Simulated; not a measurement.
Data:

TiSi:
```
TiSi
1.0
    3.48691     0.00000     0.00000
   -1.74345     3.01975     0.00000
    0.00000     0.00000     6.47347
Ti Si
2 2
Direct
  0.00000   0.00000   0.00000
  0.00000   0.00000   0.50000
  0.33333   0.66667   0.25000
  0.66667   0.33333   0.75000
```

This is the PBE-relaxed structure.

Q: All from PBE (plane waves, PAW), unless another level is named. Predict the electronic character.

A: metallic (no gap).

Q: And the density of states at the Fermi level?

A: 0.39 states/eV per atom (mean over ±0.08 eV).

Q: And the formation energy from the elements (no fitted shifts)?

A: -0.38 eV/atom.

Space group P6_3/mmc (NiAs type). The cell is a constructed one: a structure type filled with these elements; neither database checked (COD, Materials Project) lists it. COD files the formula under space group No. 25, so this cell is another polymorph or a model. Its standing as an ambient phase is unchecked. The cell keeps a stress of up to 0.2 GPa. Symmetry was held in the PBE relaxation; whether a distortion lowers the energy is not shown. No spin polarisation was allowed. The references are the lowest solids computed at this level, not always the standard phases.

Potentials: the later of the program's two PAW sets.
